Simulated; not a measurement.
BaO (rock salt, space group No. 225) at seven volumes, r²SCAN (plane waves, PAW), scaled uniformly. One row is withheld.

| V (Å³/atom) | P (GPa) |
|---|---|
| 19.381 | 8.87 |
| 20.020 | 5.41 |
| 20.659 | ? |
| 21.298 | 0.01 |
| 21.937 | -2.09 |
| 22.576 | -3.86 |
| 23.215 | -5.36 |

### Question
Fit the shown pressures and predict the withheld one.

### Answer
P = (3/2)B₀(x^(7/2) − x^(5/2))[1 + (3/4)(B′ − 4)(x − 1)] with x = (V₀/V)^(2/3). Least squares on the six rows gives V₀ = 21.300 Å³/atom, B₀ = 75.7 GPa, B′ = 4.55. At V = 20.659, x = 1.0206 and P = 2.48 GPa. The run itself gave 2.48 GPa.

Space group Fm-3m (rock salt). The cell was relaxed with r²SCAN under the symmetry of its start; phonons on a q-mesh show no instability. Spin–orbit coupling is left out wherever it is not named.

Potentials: the later of the program's two PAW sets.
